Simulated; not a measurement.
## Is this Zn2S stable against decomposition?

Level of theory: DFT PBE, scalar-relativistic, plane waves, PAW. All cells share a 420 eV cutoff and Γ-centred k meshes spaced at most about 0.3 Å⁻¹ (about 0.25 or finer for metals, 2π included). No spin polarisation.

Formation energies are uncorrected and refer to the elements' standard structures at the same level.

Temperature and zero-point effects are left out. The reference form of S is held partly by dispersion forces, which this level lacks.

The competitors are the elements and 3 reference phases of this chemical system (from databases or known types: ZnS, ZnS2, ZnS3), relaxed at the same level; other known phases may be missing.

The candidate was reached from: random cell.

```cif
data_structure
_symmetry_space_group_name_H-M 'P4/mmm'
_symmetry_Int_Tables_number 123
_cell_length_a 2.5971
_cell_length_b 2.5971
_cell_length_c 7.9150
_cell_angle_alpha 90.000
_cell_angle_beta 90.000
_cell_angle_gamma 90.000
_cell_volume 53.38
loop_
_atom_site_label
_atom_site_type_symbol
_atom_site_symmetry_multiplicity
_atom_site_Wyckoff_symbol
_atom_site_fract_x
_atom_site_fract_y
_atom_site_fract_z
_atom_site_occupancy
Zn1 Zn 2 g 0.00000 0.00000 0.32614 1
S1 S 1 a 0.00000 0.00000 0.00000 1
```

Q: Into what would it decompose?

A: Its formation energy is 0.213 eV/atom. The lowest competing mixture at this composition is this:

```tsv
phase	space group	source	share of atoms	ΔE_f (eV/atom)
Zn	-	element	0.3333	-0.0039
ZnS	F-43m (No. 216)	COD	0.6667	-0.822
```

The lowest database cell of Zn (-0.0039) lies slightly below the reference, hence the non-zero entry.

The mixture lies at -0.549 eV/atom, and the candidate lies 0.76 eV/atom above it. The candidate matches no cell in the subsets of the Crystallography Open Database and the Materials Project at hand. A phase this far over the hull is unlikely to be made.
